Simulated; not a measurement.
Input and command of a calculation (plane waves; scalar-relativistic PAW potentials unless the input names others):

```yaml
crystal:
  lattice:
    - [3.1814199335, 0.0, 0.0]
    - [0.0, 3.1814199335, 0.0]
    - [0.0, 0.0, 22.6875206434]
  atoms:
    - { symbol: Hf, position: [0.5, 0.5, 0.3345039584] }
    - { symbol: Hf, position: [0.0, 0.0, 0.4228979119] }
    - { symbol: Cu, position: [0.5, 0.5, 0.5000000502] }
    - { symbol: Hf, position: [0.0, 0.0, 0.5771020662] }
    - { symbol: Hf, position: [0.5, 0.5, 0.6654960133] }
basis:
  ecutwfc: 420
kpoints:
  mp_grid: { grid: [11, 11, 1] }
hamiltonian:
  xc: b3-lyp
scf:
  occupations: { method: gaussian, width: 0.1 }
  max_iter: 75
output:
  forces: true
  eigenvalues: true
efield:
  axis: 3
  dipole_correction: true
  ramp_width: 0.04
```

```bash
dft run input.yaml --threads 1 --pin off --max-ram 3072MiB --backend cpu --events-out ev --progress --plain --runs-dir out
```

Q: What is wrong with this input?

A: The program refuses it, because of an unknown functional (hamiltonian.xc: "pbe" → "b3-lyp"; the functional meant is spelt b3lyp). With the sound run's settings it is accepted.

Abridged log:
```
Error: YAML parse error: error: line 17 column 7: hamiltonian.xc: unknown variant `b3-lyp`, expected one of `lda`, `lda-pw`, `pw92`, `pbe`, `pbesol`, `rpbe`, `revpbe`, `blyp`, `pbe0`, `revpbe0`, `b3lyp`, `b3lyp5`, `hse06`, `wpbeh`, `hiss`, `lc_wpbe`, `cam_b3lyp`, `hf`, `r2scan`, `r2scanh`, `r2scan0`, `r2scan50`
  --> <input>:17:7
   |
15 |   mp_grid: { grid: [11, 11, 1] }
16 | hamiltonian:
17 |   xc: b3-lyp
   |       ^ hamiltonian.xc: unknown variant `b3-lyp`, expected one of `lda`, `lda-pw`, `pw92`, `pbe`, `pbesol`, `rpbe`, `revpbe`, `blyp`, `pbe0`, `revpbe0`, `b3lyp`, `b3lyp5`, `hse06`, `wpbeh`, `hiss`, `lc_wpbe`, `cam_b3lyp`, `hf`, `r2scan`, `r2scanh`, `r2scan0`, `r2scan50`
18 | scf:
19 |   occupations: { method: gaussian, width: 0.1 }
   |
```